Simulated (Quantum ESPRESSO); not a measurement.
```
CELL_PARAMETERS angstrom
      3.89340     0.00000     0.00000
      0.00000     3.89340     0.00000
      0.00000     0.00000     7.49319
ATOMIC_POSITIONS crystal
  Bi 0.00000 0.50000 0.83230
  Bi 0.50000 0.00000 0.16770
  Cl 0.50000 0.00000 0.65358
  Cl 0.00000 0.50000 0.34642
  O  0.00000 0.00000 0.00000
  O  0.50000 0.50000 0.00000
```
The geometry is a computed Materials Project entry, not a measured one. It is BiClO in P4/nmm; whether this form has been observed was not checked. Stability against distortions was not tested. Forces on the atoms reach 0.29 eV/Å at this level.

A lattice sum over point charges, one formal value an element (Bi +3, Cl -1, O -2), with no Sternheimer factor, costs far less than a self-consistent run. Taken along the main axis of each site's self-consistent tensor, it gives:

```csv
site,"V along that axis, point charges (a.u.)"
"Bi (atoms 1, 2)",0.008
"Cl (atoms 3, 4)",-0.021
"O (atoms 5, 6)",0.022
```

### Question
How do the values of PBE PAW (JTH datasets; density from pw.x of a modified build of Quantum ESPRESSO, gradients reconstructed from it by a script) compare?

### Answer
| site | Vzz, PAW (a.u.) | PAW over point charges |
|---|---|---|
| Bi | -1.138 | -150 |
| Cl | -0.356 | 17 |
| O | -0.041 | -1.9 |
Along that axis the sign differs on Bi, O.  Cores are frozen. Against all-electron runs on small test molecules, this scheme's |Vzz| missed by −3 to −9 % on Cl, −2 to +6 % on O. Bi had no test against all-electron runs. Spin–orbit coupling is left out, a limit on Bi.
